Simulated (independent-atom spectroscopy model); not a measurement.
Line intensities are computed for a thin foil, without absorption or detector efficiency. Only a fixed set of main lines is modelled (Kα, Kβ; from Sc Lℓ, Lη, Lα, Lβ1-4,6,15, Lγ1-3; from Gd Mα and Mβ, which are rough), and Siegbahn partners within 80 eV are merged at their weighted mean. Lines under 0.5 % are left out. Conditions: 80 keV beam, spectrum up to 10 keV.

Q: Every element of the compound shows at least one peak. Which elements are present, and in what ratio?

| energy (keV) | relative intensity |
| --- | --- |
| 0.678 | 8.8 |
| 0.693 | 2.3 |
| 0.776 | 99.8 |
| 0.791 | 28.5 |
| 0.866 | 5.5 |
| 2.996 | 40.0 |
| 3.147 | 23.3 |
| 6.925 | 100.0 |
| 7.649 | 13.5 |

In this model the signal per atom, relative to the largest, is 0.500 for the peak at 6.925, 1.00 for the peak at 2.996.

A: ThCo₅. Assignments: 0.678 Co Lℓ, 0.693 Co Lη, 0.776 Co Lα1,2, 0.791 Co Lβ1, 0.866 Co Lβ3,4, 2.996 Th Mα1,2, 3.147 Th Mβ, 6.925 Co Kα1,2, 7.649 Co Kβ1,3. Intensity over signal per atom gives Co 100.0/0.500 ≈ 200, Th 40.0/1.00 ≈ 40, in the ratio 5 : 1.
